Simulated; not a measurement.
Q: Each is relaxed and computed with plane-wave PAW PBEsol. Which is the only one with a gap?
A. TiAs, CsCl type
B. WC, CsCl type
C. TiC, CsCl type
D. MgO, CsCl type

A: D, MgO, CsCl type. MgO: gap 2.47 eV (indirect); TiC: metal; WC: metal; TiAs: metal. Constructed cells (a structure type filled with these elements, in neither database checked): TiC, CsCl type; WC, CsCl type; TiAs, CsCl type. Not the usual ambient phase: MgO, CsCl type; TiC, CsCl type; WC, CsCl type. Unstable at this level: MgO, CsCl type; TiC, CsCl type; TiAs, CsCl type. All cells were relaxed under the symmetry of their starts (and spin orders); stability against distortions was not tested throughout. Rows with no word on spin ran without spin polarisation. Spin–orbit coupling is left out wherever it is not named.

Potentials: the earlier of the program's two PAW sets. The files were generated under PBE; for other functionals the program regenerates the frozen cores, and for LDA and PBEsol the local potential too.
